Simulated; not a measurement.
An input:

Input:
```yaml
crystal:
  lattice:
    - [14.3755962274, 1.8997454299, 0.0]
    - [-14.3755962274, 1.8997454299, 0.0]
    - [-10.1791147406, 0.0, 14.4952884873]
  atoms:
    - { symbol: Nb, position: [0.9386417984, 0.0613582016, 0.8984518873] }
    - { symbol: Nb, position: [0.0613582016, 0.9386417984, 0.1015481127] }
    - { symbol: Nb, position: [0.3416380366, 0.6583619634, 0.8994178567] }
    - { symbol: Nb, position: [0.6583619634, 0.3416380366, 0.1005821433] }
    - { symbol: Nb, position: [0.2078114149, 0.7921885851, 0.9020674144] }
    - { symbol: Nb, position: [0.7921885851, 0.2078114149, 0.0979325856] }
    - { symbol: Nb, position: [0.0750556403, 0.9249443597, 0.9023518566] }
    - { symbol: Nb, position: [0.9249443597, 0.0750556403, 0.0976481434] }
    - { symbol: Nb, position: [0.9796337609, 0.0203662391, 0.6291568091] }
    - { symbol: Nb, position: [0.0203662391, 0.9796337609, 0.3708431909] }
    - { symbol: Nb, position: [0.8451369898, 0.1548630102, 0.6285163244] }
    - { symbol: Nb, position: [0.1548630102, 0.8451369898, 0.3714836756] }
    - { symbol: Nb, position: [0.2476004459, 0.7523995541, 0.6325824535] }
    - { symbol: Nb, position: [0.7523995541, 0.2476004459, 0.3674175465] }
    - { symbol: Nb, position: [0.112166828, 0.887833172, 0.6332458566] }
    - { symbol: Nb, position: [0.887833172, 0.112166828, 0.3667541434] }
    - { symbol: O, position: [0.4254746782, 0.5745253218, 0.9113666496] }
    - { symbol: O, position: [0.5745253218, 0.4254746782, 0.0886333504] }
    - { symbol: O, position: [0.8701380258, 0.1298619742, 0.925851329] }
    - { symbol: O, position: [0.1298619742, 0.8701380258, 0.074148671] }
    - { symbol: O, position: [0.7265555176, 0.2734444824, 0.9385298676] }
    - { symbol: O, position: [0.2734444824, 0.7265555176, 0.0614701324] }
    - { symbol: O, position: [0.5885623725, 0.4114376275, 0.9448130714] }
    - { symbol: O, position: [0.4114376275, 0.5885623725, 0.0551869286] }
    - { symbol: O, position: [0.4807745041, 0.5192254959, 0.6471087421] }
    - { symbol: O, position: [0.5192254959, 0.4807745041, 0.3528912579] }
    - { symbol: O, position: [0.3311187595, 0.6688812405, 0.6403998522] }
    - { symbol: O, position: [0.6688812405, 0.3311187595, 0.3596001478] }
    - { symbol: O, position: [0.770030727, 0.229969273, 0.6418462812] }
    - { symbol: O, position: [0.229969273, 0.770030727, 0.3581537188] }
    - { symbol: O, position: [0.6235861507, 0.3764138493, 0.644274332] }
    - { symbol: O, position: [0.3764138493, 0.6235861507, 0.355725668] }
    - { symbol: O, position: [0.285449816, 0.714550184, 0.9147232323] }
    - { symbol: O, position: [0.714550184, 0.285449816, 0.0852767677] }
    - { symbol: O, position: [0.1446972301, 0.8553027699, 0.9132469291] }
    - { symbol: O, position: [0.8553027699, 0.1446972301, 0.0867530709] }
    - { symbol: O, position: [0.0149705054, 0.9850294946, 0.940249591] }
    - { symbol: O, position: [0.9850294946, 0.0149705054, 0.059750409] }
    - { symbol: O, position: [0.8980454248, 0.1019545752, 0.7761844946] }
    - { symbol: O, position: [0.1019545752, 0.8980454248, 0.2238155054] }
    - { symbol: O, position: [0.3041480284, 0.6958519716, 0.7764219606] }
    - { symbol: O, position: [0.6958519716, 0.3041480284, 0.2235780394] }
    - { symbol: O, position: [0.1689209997, 0.8310790003, 0.7802456187] }
    - { symbol: O, position: [0.8310790003, 0.1689209997, 0.2197543813] }
    - { symbol: O, position: [0.0245551762, 0.9754448238, 0.782833983] }
    - { symbol: O, position: [0.9754448238, 0.0245551762, 0.217166017] }
    - { symbol: O, position: [0.9081361887, 0.0918638113, 0.631311881] }
    - { symbol: O, position: [0.0918638113, 0.9081361887, 0.368688119] }
    - { symbol: O, position: [0.1875068414, 0.8124931586, 0.6371783723] }
    - { symbol: O, position: [0.8124931586, 0.1875068414, 0.3628216277] }
    - { symbol: O, position: [0.0521498171, 0.9478501829, 0.6480930849] }
    - { symbol: O, position: [0.9478501829, 0.0521498171, 0.3519069151] }
    - { symbol: O, position: [0.9347559464, 0.0652440536, 0.499550542] }
    - { symbol: O, position: [0.0652440536, 0.9347559464, 0.500449458] }
    - { symbol: O, position: [0.7918409533, 0.2081590467, 0.4987881365] }
    - { symbol: O, position: [0.2081590467, 0.7918409533, 0.5012118635] }
kpoints:
  mp_grid: { grid: [7, 7, 2] }
hamiltonian:
  xc: r2scan
  pseudopotentials: { paw: { folder: ./paw }, kind: paw }
scf:
  occupations: { method: gaussian, width: 0.01 }
relax:
  f_tol: 0.002
  max_steps: 60
  cell: { stress_tol: 0.015 }
output: { eigenvalues: true }
```

Question: How many symmetry operations and irreducible k-points will the run report?

Answer: 4 operations, 32 of 98 k-points.

Question: With a cutoff of 500 eV, how many plane waves at Γ?

Answer: 20027.

It took roughly 40 core-minutes on shared server cores.

Space group C2/m. The first step of the workflow began from a Materials Project structure, measured or hypothetical; the Crystallography Open Database copy checked does not list it. COD files the formula under space group No. 3, 15, 139. Whether it is the stable phase at ambient conditions was not checked. Symmetry was held in the r²SCAN relaxation; its stability against distortions is not shown here. The run is not spin-polarised.

Potentials: the earlier of the program's two PAW sets. The files were generated under PBE; for other functionals the program regenerates the frozen cores, and for LDA and PBEsol the local potential too.

The program is a plane-wave DFT code.
